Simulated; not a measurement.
# Choice of functional: LaTl

```
La Tl
1.0
     3.93600    0.00000    0.00000
     0.00000    3.93600    0.00000
     0.00000    0.00000    3.93600
La Tl
1 1
Direct
  0.00000 0.00000 0.00000
  0.50000 0.50000 0.50000
```

Atom numbers follow the list: La1, Tl2.

Conventional cell: a = 3.936 Å, b = 3.936 Å, c = 3.936 Å, α = 90.00°, β = 90.00°, γ = 90.00°. La (atom 1) is surrounded by 8 Tl at 3.41 Å. Around Tl (atom 2) lie 8 La at 3.41 Å.

The cell is COD entry 1523872, as deposited and not checked against the literature; nothing was relaxed.

No spin–orbit coupling, which matters for the heavy atoms here.

One fixed cell is solved with several functionals by PAW with the default files, scalar-relativistically. A positive pressure means that the functional wants a larger cell.

The PAW files were made with PBE; their cores are remade for each functional.

Settings: a Γ-centred 10×10×10 k mesh, Fermi–Dirac smearing of 0.05 eV, cutoff 420 eV, no spin polarisation.

Cutoffs: PBE 420 eV, LDA 420 eV, PBEsol 420 eV, r²SCAN 500 eV.

(1) Order the settings by the pressure that they give at this fixed cell, lowest first.
A. r²SCAN
B. LDA
C. PBE
D. PBEsol

## Answers

(1) B (-2.40 GPa), D (-0.67 GPa), A (1.73 GPa), C (2.28 GPa).

Run times: 4 timed runs behind this (inputs of 2 atoms) needed 6.4 to 26 s of wall time each, on one thread of Arm Neoverse N1 (where recorded). Launch command of the longest: `dft run input.yaml --threads 1 --pin off --max-ram 2048MiB --backend cpu --events-out ev --progress --plain --runs-dir out`. Some hosts were shared, so the times are rough. The program was a development build.
